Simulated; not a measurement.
BaS$_{2}$ in space group C2/c (No. 15; Ba on 4e, S on 8f) under volume change, PBE in a plane-wave PAW code, shape and atoms relaxed at each volume.

```tsv
V (Å³/atom)	E − E(relaxed) (meV/atom)	P (GPa)
27.265	31.0	4.01
28.164	13.0	2.47
29.063	3.1	1.13
29.962	0.0	0.00
30.861	2.8	-0.95
31.759	10.4	-1.75
32.658	22.1	-2.41
```

### Question
What does a third-order Birch–Murnaghan fit give for V₀, B₀ and B′?

### Answer
V₀ = 29.97 Å³/atom, B₀ = 34.2 GPa, B′ = 4.6.

The workflow started from an entry of the Crystallography Open Database (COD). Its standing as an ambient phase is unchecked. The cell was relaxed with PBE under the symmetry of its start; whether a distortion lowers the energy is not shown. Spin–orbit coupling is left out wherever it is not named.

Potentials: the later of the program's two PAW sets.
